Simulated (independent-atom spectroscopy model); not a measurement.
Calculated for a thin film: kinematic factor at the mean atomic weight, Rutherford cross section in the laboratory frame with L'Ecuyer screening, area = atoms × cross section. Energy loss, isotope splitting and nuclear resonances are left out, resolution is ideal, and atoms about as light as the ion give no peak. Conditions: 2 MeV ⁴He ions, scattering angle 165°.

Task: Which composition gives this spectrum?

```
energy (keV)  relative intensity
        1531                 4.8
        1595                31.9
        1828               100.0
```

In this model the signal per atom, relative to the largest, is 0.145 for the peak at 1531, 0.191 for the peak at 1595, 1.00 for the peak at 1828.

A. Lu₃Ga₅Co
B. Lu₂Ga₃Co
C. Lu₂Ga₈Co
D. LuGa₅Co

Result: A. Assignments: 1531 Co, 1595 Ga, 1828 Lu. Intensity over signal per atom gives Co 4.8/0.145 ≈ 33, Ga 31.9/0.191 ≈ 170, Lu 100.0/1.00 ≈ 100, in the ratio 1 : 5 : 3.
